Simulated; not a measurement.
## Field gradients of KZn2CdB2O6F from run to run

Cell of run 1: a refined structure from the COD.

Space group P-31c (No. 163); a = 5.0381, c = 15.1550 Å, γ = 120.00°.

| site | Wyckoff | site symmetry | x | y | z |
| --- | --- | --- | --- | --- | --- |
| K | 2a | 3.2 | 0.0000 | 0.0000 | 0.2500 |
| Zn | 4f | 3.. | 0.3333 | 0.6667 | 0.3835 |
| Cd | 2b | -3.. | 0.0000 | 0.0000 | 0.5000 |
| B | 4f | 3.. | 0.6667 | 0.3333 | 0.4055 |
| O | 12i | 1 | 0.3844 | 0.3166 | 0.4051 |
| F | 2c | 3.2 | 0.3333 | 0.6667 | 0.2500 |

One atom of each set is listed.

Relaxed positions (PBE, cell held):

K (0.0000, 0.0000, 0.2500)
Zn (0.3333, 0.6667, 0.3839)
Cd (0.0000, 0.0000, 0.5000)
B (0.6667, 0.3333, 0.4040)
O (0.3839, 0.3156, 0.4035)
F (0.3333, 0.6667, 0.2500)

All runs are DFT with the program (plane waves and PAW, scalar-relativistic unless spin–orbit coupling is named, Γ-centred meshes, Fermi–Dirac smearing where given) in this cell.

Run 1: PBE, atoms as given; 420 eV, 6×6×2 k-points, smearing 0.02 eV.
Run 2: PBE, atoms relaxed; 420 eV, 6×6×2 k-points, smearing 0.02 eV.
Run 3: r2SCAN, at the relaxed atoms; 500 eV, 6×6×2 k-points, smearing 0.02 eV.

Problem. What does each run give, and what moves the gradients most?

Solution. 

```json
{"run": "1", "Zn V_zz (η)": "8.22 (0.00)", "Cd V_zz (η)": "-4.27 (0.00)", "F V_zz (η)": "9.32 (0.00)"}
{"run": "2", "Zn V_zz (η)": "8.51 (0.00)", "Cd V_zz (η)": "-4.67 (0.00)", "F V_zz (η)": "9.22 (0.00)"}
{"run": "3", "Zn V_zz (η)": "8.62 (0.00)", "Cd V_zz (η)": "-5.05 (0.00)", "F V_zz (η)": "8.65 (0.00)"}
```

V_zz in 10²¹ V/m²; 3 of the 6 sets of like atoms are followed. Against run 1, the gradient tensors on these sites move by at most 0.40 in run 2 (Cd), 0.78 in run 3 (Cd). Taken one at a time, the functional (r2SCAN with its higher cutoff) moves the tensors on these sites by up to 0.57 (largest principal value of the change, on F), the positions of the atoms (as given or relaxed) by 0.40 (Cd).

Without spin–orbit coupling (the program notes it for Cd) the gradients can shift by some per cent, and by up to a factor of two, as the program warns. With these PAW files V_zz is typically within 2 to 3 % of all-electron values, but misses above 10 % occur on Zn.

Time and hardware: 3 timed runs behind this (inputs of 26 atoms) took 55 s to 3.3 min of wall time each, on one thread of Arm Neoverse V2. Launch command: `dft run input.yaml --threads 1 --pin off --max-ram 3072MiB --backend cpu --events-out ev --progress --plain --runs-dir out`. The hosts were shared with other jobs. The program was a development build.
